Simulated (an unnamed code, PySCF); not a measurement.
**Question.** Find candidates with mean static polarisability 40 to 60 bohr³ (r2SCAN/def2-TZVPD, PySCF); vertical ionisation energy (to the doublet) 14 to 19 eV (CCSD(T)/CBS(def2-TZVPPD,def2-QZVPPD), the unnamed code).

**Answer.** Several could match; the three computed here: 

| substance | mean static polarisability | vertical ionisation energy (to the doublet) | conditions |
|---|---|---|---|
| BrPb+ (SMILES [Br][Pb+]) | 50.6 bohr³ | 16.16 eV | gas phase, geometry B3LYP-D3(BJ)/def2-TZVP; geometry B3LYP-D3(BJ)/def2-TZVP (unnamed code). Frozen core, no spin-orbit coupling |
| ClPb+ (SMILES [Cl][Pb+]) | 41.5 bohr³ | 17 eV | gas phase, geometry PBE0-D3(BJ)/def2-TZVP; geometry B3LYP-D3(BJ)/def2-TZVP (unnamed code). Frozen core, no spin-orbit coupling |
| HgI+ (SMILES [I][Hg+]) | 55.8 bohr³ | 15.64 eV | gas phase, geometry r2SCAN-D4/def2-TZVP; geometry B3LYP-D3(BJ)/def2-TZVP (unnamed code). Frozen core, no spin-orbit coupling |

Stability and synthesis are not judged here.
